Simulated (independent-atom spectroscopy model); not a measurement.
Simulated: angle-resolved photoelectron peak ratio of a uniform film on a substrate, with effective attenuation lengths from TPP-2M inelastic mean free paths (nominal band gaps) corrected for elastic scattering by the single-scattering albedo, Dirac-Hartree-Slater cross sections, magic-angle geometry in the dipole approximation. Angles are from the surface normal. Film MoSe₂ (6.6 g/cm³) on MgO (3.58 g/cm³), photon energy 1253.6 eV, peaks Mo 3d5/2 (film) and O 1s (substrate).

Attenuation lengths: 1.58 nm for the film peak in the film, 1.18 nm for the substrate peak in the film and 1.59 nm in the substrate.

Q: The model is R = R∞·[1 − exp(−d/(L_f cos θ))]/exp(−d/(L_s cos θ)), with L_f and L_s the lengths of the film and substrate peaks in the film, and R∞ = 0.5804 the ratio of the two bulk signals. How thick is the film?

```
emission angle (°)  film/substrate ratio
                 0                  3.80
                10                  3.95
                20                  4.46
                30                  5.56
                40                  7.96
                45                  10.2
                50                  14.1
                55                  21.5
```

A: d = 2.5 nm. At normal emission 1 − exp(−d/L_f) = 0.794 and exp(−d/L_s) = 0.121, which gives R ≈ 3.80.
